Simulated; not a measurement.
ZrTiB₄:
Space group Pmmm (No. 47); a = 3.091 Å, b = 3.368 Å, c = 5.350 Å, α = β = γ = 90.00°

```json
[
 {"atom": "Ti", "site": "1a", "symmetry": "mmm", "x": "0.0000", "y": "0.0000", "z": "0.0000"},
 {"atom": "B", "site": "2t", "symmetry": "mm2", "x": "0.5000", "y": "0.5000", "z": "0.1614"},
 {"atom": "B", "site": "2r", "symmetry": "mm2", "x": "0.0000", "y": "0.5000", "z": "0.3261"},
 {"atom": "Zr", "site": "1d", "symmetry": "mmm", "x": "0.5000", "y": "0.0000", "z": "0.5000"}
]
```

Relaxed at zero pressure with PBEsol (plane waves, PAW).

The volume is raised by 3 % and shape and atoms relax at that volume. What pressure results, and how do the axes share the change?

-7.1 GPa; a 0.9 %, b 1.2 %, c 0.9 %; the energy rises by 6 meV/atom.

Give the new structure.


Space group Pmmm (No. 47); a = 3.1183 Å, b = 3.4074 Å, c = 5.3980 Å, α = β = γ = 90.00°

| atom | site | symmetry | x | y | z |
|---|---|---|---|---|---|
| Ti | 1a | mmm | 0.0000 | 0.0000 | 0.0000 |
| B | 2t | mm2 | 0.5000 | 0.5000 | 0.1614 |
| B | 2r | mm2 | 0.0000 | 0.5000 | 0.3262 |
| Zr | 1d | mmm | 0.5000 | 0.0000 | 0.5000 |

The phase is kept; no other phase was compared at this pressure.

The start of the workflow was typed in or built on a structure type; neither database checked (COD, Materials Project) lists it. Whether it is the stable phase at ambient conditions was not checked. The PBEsol relaxation kept the symmetry of its start; whether a distortion lowers the energy is not shown. No spin polarisation was allowed.

Potentials: the earlier of the program's two PAW sets. The files were generated under PBE; for other functionals the program regenerates the frozen cores, and for LDA and PBEsol the local potential too.
